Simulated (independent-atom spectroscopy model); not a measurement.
Model calculation of the angle-resolved photoelectron peak ratio of a uniform film on a substrate, with effective attenuation lengths from TPP-2M inelastic mean free paths (nominal band gaps) corrected for elastic scattering by the single-scattering albedo, Dirac-Hartree-Slater cross sections, magic-angle geometry in the dipole approximation. Angles are from the surface normal. Film MoSe₂ (6.71 g/cm³) on SiC (3.21 g/cm³), photon energy 1486.7 eV, peaks Mo 3p3/2 (film) and C 1s (substrate).

Attenuation lengths: 1.66 nm for the film peak in the film, 1.80 nm for the substrate peak in the film and 2.32 nm in the substrate.

Q: The model is R = R∞·[1 − exp(−d/(L_f cos θ))]/exp(−d/(L_s cos θ)), with L_f and L_s the lengths of the film and substrate peaks in the film, and R∞ = 1.427 the ratio of the two bulk signals. How thick is the film?

```
emission angle (°)  film/substrate ratio
                 0                  4.47
                10                  4.59
                20                  5.01
                30                  5.87
                40                  7.55
                45                  9.00
                50                  11.2
                55                  15.0
```

A: d = 2.5 nm. At normal emission 1 − exp(−d/L_f) = 0.779 and exp(−d/L_s) = 0.249, which gives R ≈ 4.47.
